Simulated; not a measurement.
# Calculated with an electronic-structure code: CdAg₂SbS₄, settings compared

Run with:

```bash
dft run input.yaml --threads 1 --pin off --max-ram 2560MiB --backend cpu --events-out ev --progress --plain --runs-dir out
```

The input file (plane waves):

```yaml
crystal:
  lattice:
    - [-3.368162, 3.368162, 4.127295]
    - [3.368162, -3.368162, 4.127295]
    - [3.368162, 3.368162, -4.127295]
  atoms:
    - { symbol: Cd, position: [0.0, 0.0, 0.0] }
    - { symbol: Ag, position: [0.75, 0.25, 0.5] }
    - { symbol: Ag, position: [0.25, 0.75, 0.5] }
    - { symbol: S, position: [0.857, 0.459, 0.0] }
    - { symbol: S, position: [0.541, 0.541, 0.398] }
    - { symbol: S, position: [0.459, 0.857, 0.0] }
    - { symbol: S, position: [0.143, 0.143, 0.602] }
    - { symbol: Sb, position: [0.5, 0.5, 0.0] }
  symmetry: { tolerance: 0.0003 }
kpoints:
  mp_grid: { grid: [4, 4, 4], shift: [0, 0, 0] }
magnetization:
  spin_polarized: false
scf:
  occupations: { method: fermi_dirac }
hamiltonian:
  pseudopotentials: { kind: paw }
  xc: pbe
basis:
  ecutwfc: 420
output:
  forces: true
  stress: true
  eigenvalues: true
```

Origin of the cell: a known structure type with other elements, at an estimated volume, so it need not be a known compound.

The smearing width isn't typed, so it takes its default of 0.1 eV.

Output of this run (shortened):

```
SCF iter   1: F=—  HF=-33528.172584 eV  Δρ=1.16e-3  dr2=1.66e-3  defer=2
SCF iter   2: F=—  HF=-33528.174370 eV  Δρ=6.50e-4  dr2=1.34e-3  defer=2
SCF iter   3: F=—  HF=-33528.174022 eV  Δρ=2.48e-4  dr2=1.55e-4  defer=2
SCF iter   4: F=—  HF=-33528.173994 eV  Δρ=1.02e-4  dr2=2.56e-5  defer=2
SCF iter   5: F=—  HF=-33528.174122 eV  Δρ=7.57e-5  dr2=1.38e-5  defer=2
SCF iter   6: F=—  HF=-33528.174119 eV  Δρ=2.14e-5  dr2=1.74e-6  defer=2
SCF iter   7: F=—  HF=-33528.174118 eV  Δρ=6.85e-6  dr2=1.72e-7  defer=2
SCF iter   8: F=-33528.174118 eV  HF=-33528.174118 eV  Δρ=1.85e-6  dr2=7.91e-9
SCF 1 converged in 8 iterations: F = -33528.174118 eV  dr2 = 7.91e-9
SCF converged after 8 iterations
Free energy (F): -33528.174118 eV
Harris-Foulkes:  -33528.174118 eV  (|F-HF|=1.00e-9)
Internal energy: -33528.109695 eV  (E = F + TS)
E sigma→0 (E₀):  -33528.141907 eV
Entropy (-TS):   -0.064424 eV (-8.053 meV/atom)
Fermi energy:    8.802903 eV
--- Per-component energies (eV) ---
  E_band       = -1438.408955
  E_kinetic    = 2197.142418
  E_local      = -12441.246609  (includes V_loc(G=0)·N_el)
  E_nonlocal   = 679.128720
  E_hartree    = 5575.715636
  E_xc         = -1070.680416
  E_vxc        = -1133.741925  (∫ρ·V_xc dr)
  E_paw        = -18872.299674  (= ΣΔE_a)
  E_vpaw       = -1891.128676  (= ΣTr[D̂ρ^β])
  E_aug_tail   = 0.000645  (compensation charges beyond the density's cutoff)
  E_ewald      = -9595.870415
  E_smearing   = -0.064424  (= −TS)
  Σ components = -33528.174118   (vs F -33528.174118, Δ=0.00e0)
--- Forces (eV/Å), atoms counted from 1 ---
  atom   1  Cd     0.000000     0.000000     0.000000
  atom   2  Ag     0.000000    -0.000000    -0.000000
  atom   3  Ag     0.000000     0.000000    -0.000000
  atom   4  S     -0.825399     0.825399     0.430220
  atom   5  S      0.825399     0.825399    -0.430220
  atom   6  S      0.825399    -0.825399     0.430220
  atom   7  S     -0.825399    -0.825399    -0.430220
  atom   8  Sb     0.000000     0.000000    -0.000000
  max |Σ_I F_I| component: 1.14e-16 eV/Å
--- Stress (GPa, compression-positive) ---
        5.263895       0.000000       0.000000
       -0.000000       5.263895       0.000000
        0.000000       0.000000       4.476599
  P = ⅓ Tr σ = 5.0015 GPa (50.015 kbar)
```

The same input was run again with these changes:

1. `scf.occupations.method` fermi_dirac → gaussian; `scf.occupations.width` default → 0.05; `scf.eigensolver.kind` default → davidson; `magnetization` { spin_polarized: false } → { spin_polarized: true } (starts: ferro); typed moments: Cd1 3, Ag2 3, Ag3 3, S4 3, S5 3, S6 3, S7 1, Sb8 3
2. `scf.n_extra_bands` default → 16; `scf.eigensolver.kind` default → davidson; `kpoints.mp_grid.grid` [4, 4, 4] → [5, 5, 5]
3. `scf.convergence.dr2_threshold` default → 1.0e-05; `accuracy` default → low
4. `crystal.lattice` scaled; `scf.max_iter` default → 60

```
 run        end  SCF iterations  P (GPa)  max force component (eV/Å)  moment (μB)  ΔE(σ→0) (meV/atom)
base  converged               8     5.00                       0.825            –                   0
   1  converged              18     4.98                       0.827         0.00                1.44
   2  converged               7     5.00                       0.824            –               -0.27
   3  converged               6     5.00                       0.825            –                0.00
   4  converged              15    -0.77                       0.316            –                   –
```

Energies are compared only where functional, datasets, charge and starting cell are the same.

Not properties of the system: run 4 (a lattice typed in bohr).

Caveats of the base run: no moments, though an odd count or open d shells may carry them; no spin-orbit coupling, though heavy elements are present; the k mesh is coarse if the cell is a metal.

Run 1: a starting moment was lost.
Run 3: the SCF threshold is loose for forces.

The base run ran for 13 s on 1 thread of Arm Neoverse V1, with other jobs on the host, peak memory 0.47 GiB, from the program's own first density.
